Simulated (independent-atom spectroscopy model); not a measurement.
Data sheet for Ba₂SrTeO₆ from an independent-atom model

Density 5.906 g/cm³ (from a DFT-relaxed cell); formula mass 586 g/mol; mass fractions Ba 46.9 %, Sr 15.0 %, Te 21.8 %, O 16.4 %.

**X-ray optical constants.** Computed refractive index n = 1 − δ + iβ (Henke tables, independent atoms, no near-edge structure). The attenuation length counts photoabsorption alone, and no critical angle is given where β exceeds 0.3 δ.

| hν (eV) | δ | β | attenuation length (μm) | critical angle (°) |
| --- | --- | --- | --- | --- |
| 50.1 | 1.001e-01 | 6.011e-02 | 0.0328 | – |
| 334 | 4.299e-03 | 1.711e-03 | 0.173 | – |
| 524.9 | 1.568e-03 | 5.947e-04 | 0.316 | – |
| 2293.2 | 1.821e-04 | 4.154e-05 | 1.04 | 1.09 |
| 2984.3 | 1.100e-04 | 1.666e-05 | 1.98 | 0.850 |
| 5010 | 3.710e-05 | 4.485e-06 | 4.39 | 0.494 |
| 12398.4 | 6.790e-06 | 3.520e-07 | 22.6 | 0.211 |
| 13800 | 5.466e-06 | 2.356e-07 | 30.4 | 0.189 |
| 17479.3 | 3.394e-06 | 1.356e-07 | 41.6 | 0.149 |

The total electron density is 1.52 per Å³.

**X-ray fluorescence.** Simulated primary fluorescence of a thick homogeneous sample (Sherman equation, xraylib cascade cross sections); no secondary enhancement or detector response. Only a fixed set of main lines is modelled (Kα, Kβ; from Sc Lℓ, Lη, Lα, Lβ1-4,6,15, Lγ1-3; from Gd Mα and Mβ, which are rough), and Siegbahn partners within 80 eV are merged at their weighted mean. Lines under 1 keV or 0.3 % are left out.

Conditions: 22.163 keV photons, incidence 90°, take-off 30° from the surface.

```
energy (keV)  assignment  relative intensity  depth (μm)
       3.768    Te Lα1,2                0.33         1.8
       4.465    Ba Lα1,2                 1.3         2.0
       4.827      Ba Lβ1                0.84         2.1
       4.897    Ba Lβ3,4                0.59         2.2
      14.142    Sr Kα1,2               100.0          14
      15.832    Sr Kβ1,3                20.2          17
      16.085      Sr Kβ2                 2.7          18
```

The depth is the 1/e sampling depth of each line in this geometry.

**Electron-excited X-ray lines.** Line intensities are computed for a thin foil, without absorption or detector efficiency. Only a fixed set of main lines is modelled (Kα, Kβ; from Sc Lℓ, Lη, Lα, Lβ1-4,6,15, Lγ1-3; from Gd Mα and Mβ, which are rough), and Siegbahn partners within 80 eV are merged at their weighted mean. Lines under 0.5 % are left out.

Conditions: 120 keV beam, spectrum up to 40 keV.

Peaks as energy (keV) (assignment, relative intensity): 0.525 (O Kα1,2, 100.0), 1.582 (Sr Lℓ, 1.3), 1.806 (Sr Lα1,2, 33.1), 1.872 (Sr Lβ1, 14.2), 1.943 (Sr Lβ3,4, 2.0), 3.335 (Te Lℓ, 1.1), 3.768 (Te Lα1,2, 28.1), 3.954 (Ba Lℓ, 2.2), 4.029 (Te Lβ1, 12.6), 4.101 (Te Lβ3,4, 5.2), 4.302 (Te Lβ2,15, 3.7), 4.331 (Ba Lη, 0.69), 4.465 (Ba Lα1,2, 55.8), 4.572 (Te Lγ1, 1.7), 4.827 (Ba Lβ1, 24.8), 4.829 (Te Lγ2,3, 1.1), 4.897 (Ba Lβ3,4, 9.7), 5.157 (Ba Lβ2,15, 8.8), 5.531 (Ba Lγ1, 4.0), 5.804 (Ba Lγ2,3, 2.2), 14.142 (Sr Kα1,2, 16.7), 15.832 (Sr Kβ1,3, 2.6), 27.202 (Te Kα2, 2.1), 27.472 (Te Kα1, 3.8), 30.978 (Te Kβ1,3, 1.1), 31.817 (Ba Kα2, 3.0), 32.194 (Ba Kα1, 5.5), 36.353 (Ba Kβ1,3, 1.6).
